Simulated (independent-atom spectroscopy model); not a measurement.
## X-ray reflectivity of Pd / ZnSe / Nb₂O₅ / Zr / SrTiO₃

Model calculation of the specular X-ray reflectivity by Parratt recursion with Névot-Croce roughness and Henke factors; no beam divergence or background; θ is the grazing angle of incidence, not 2θ. Photon energy 17479.3 eV; layers from the top.

| layer | density (g/cm³) | thickness (nm) | roughness of its top (nm) |
| --- | --- | --- | --- |
| Pd | 10.43 | 3.81 | 0.43 |
| ZnSe | 5.2 | 1.83 | 0.23 |
| Nb₂O₅ | 4.22 | 28.2 | 0.26 |
| Zr | 6.32 | 5.39 | 0.59 |
| SrTiO₃ | 5.12 | substrate | 0.64 |

```csv
θ (°),log₁₀ R
0.06,-0.01
0.07,-0.01
0.08,-0.01
0.09,-0.01
0.1,-0.02
0.11,-0.02
0.12,-0.03
0.13,-0.04
0.14,-0.13
0.15,-0.19
0.16,-0.58
0.17,-0.41
0.18,-0.40
0.19,-0.58
0.2,-0.79
0.21,-0.73
0.22,-0.69
0.23,-0.78
0.24,-0.97
0.25,-1.10
0.26,-1.06
0.27,-1.05
0.28,-1.14
0.29,-1.30
0.3,-1.43
0.31,-1.46
0.32,-1.46
0.33,-1.52
0.34,-1.64
0.35,-1.78
0.36,-1.89
0.37,-1.93
0.38,-1.97
0.39,-2.04
0.4,-2.15
0.41,-2.30
0.42,-2.45
0.43,-2.52
0.44,-2.54
0.45,-2.59
```

The reflectivity stays below one half from 0.16° on. Away from its ends the grid shows 3 minima deeper than 0.02 in log₁₀ R, and log₁₀ R is -2.6 at 0.45°.
